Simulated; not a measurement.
# RaMg3 in the BiF3-type structure

Method: PBEsol, scalar-relativistic; no spin polarisation; PAW, 600 eV, Γ-centred 8×8×8 mesh, 0.05 eV Gaussian smearing; PAW files: the program's generated set soft_2.

```yaml
crystal:
  lattice:
    - [0.00000, 3.96606, 3.96606]
    - [3.96606, 0.00000, 3.96606]
    - [3.96606, 3.96606, 0.00000]
  atoms:
    - { symbol: Ra, position: [0.00000, 0.00000, 0.00000] }
    - { symbol: Mg, position: [0.50000, 0.50000, 0.50000] }
    - { symbol: Mg, position: [0.25000, 0.25000, 0.25000] }
    - { symbol: Mg, position: [0.75000, 0.75000, 0.75000] }
```

The structure was built from a prototype; whether the compound forms in it isn't claimed.

The cell is relaxed to zero pressure at this level.

The cell has space group Fm-3m (read at 0.01 Å). In it the stress is 0.01, 0.01, 0.01, 0.00, 0.00, 0.00 GPa and the largest force component 0.000 eV/Å. Each change below starts from this cell, without further relaxation. Stress is in GPa, positive in compression, in the order xx, yy, zz, yz, xz, xy; energies are counted from the cell above and are free energies with the smearing's entropy, which match forces and stress in a metal.

Task: One atom was moved along a Cartesian axis, and these forces appeared. Which atom, and about how far?
```tsv
atom	Fx (eV/Å)	Fy	Fz
Ra1	0.000	0.016	0.000
Mg2	0.000	-0.026	0.000
Mg3	0.000	0.005	0.000
Mg4	0.000	0.005	0.000
```

Result: Atom 2 (Mg) is moved by 0.02 Å along y; the energy changes by 0.3 meV per cell.

Task: What stress follows from an engineering strain of -1 % in zz, atoms carried along?

Result: 0.22, 0.22, 0.34, 0.00, 0.00, 0.00 GPa; the energy changes by 1.3 meV per cell.
The change of the stress over the strain gives a clamped-atom stiffness of about 33 GPa for this component, a secant value that lies under the elastic constant in tension and over it in compression, by several per cent for each per cent of strain.
In a harmonic crystal the energy would rise by V(½Cε² − σ₀ε), with σ₀ the stress of the unstrained cell, = 1.4 meV, which matches.

Spin–orbit coupling, which matters for such heavy elements, is left out.

Run times: 3 timed runs behind this (PBEsol single point; inputs of 4 atoms) needed 7.6 to 15 s of wall time each, on 4 threads (processor not recorded). The program was a development build.
